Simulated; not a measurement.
One crystal and one scan (energy against volume) at two levels, PBE (plane waves to 420 eV, PAW, scalar-relativistic) and PBEsol (plane waves to 420 eV, PAW, scalar-relativistic), each from its own relaxed cell and on its own mesh. The cell shown is that of PBE.

CsSnBr$_{3}$ (cubic perovskite)

```xyz
5
Lattice="5.8964 0.0000 0.0000 0.0000 5.8964 0.0000 0.0000 0.0000 5.8964" Properties=species:S:1:pos:R:3 pbc="T T T"
Cs     0.0000     0.0000     0.0000
Sn     2.9482     2.9482     2.9482
Br     0.0000     2.9482     2.9482
Br     2.9482     2.9482     0.0000
Br     2.9482     0.0000     2.9482
```

The volume is varied about the relaxed value V₀ at fixed cell shape. Symmetry pins the atoms to their sites.

The energy includes the smearing's −TS. CsSnBr3 was placed on the cubic-perovskite prototype, the phase it takes around and above room temperature; on cooling it distorts to lower symmetry. CsSnBr3 was relaxed with its symmetry unable to fall. Percentages come from the unrounded values.

Results of PBE:

Lattice constant a (Å): 5.896
Band gap of the relaxed cell, no spin-orbit coupling (eV): 0.65
Bulk modulus B₀ (third-order Birch-Murnaghan fit) (GPa): 19.2
Pressure derivative B₀′ (fit): 4.5

**Question.** Estimate the PBEsol values.

**Answer.** 
| quantity | PBEsol | PBE − PBEsol |
|---|---|---|
| Lattice constant a (Å) | 5.764 | +0.132 (+2.3 %) |
| Band gap of the relaxed cell, no spin-orbit coupling (eV) | 0.22 | +0.43 (+201 %) |
| Bulk modulus B₀ (third-order Birch-Murnaghan fit) (GPa) | 22.0 | -2.8 (-13 %) |
| Pressure derivative B₀′ (fit) | 4.2 | +0.3 (+6 %) |

PBE gives the higher value for: lattice constant a; band gap of the relaxed cell, no spin-orbit coupling. PBE gives the lower value for: bulk modulus B₀. The PBE scan starts at 0.84 V₀ and the PBEsol scan at 0.94 V₀, so the small difference in B₀′ may come from the fitted range rather than the functional. Neither level is exact: the differences show how much the result hangs on the functional.

(Under strain, the slope of the energy per volume gives the stress and its curvature an elastic modulus.)
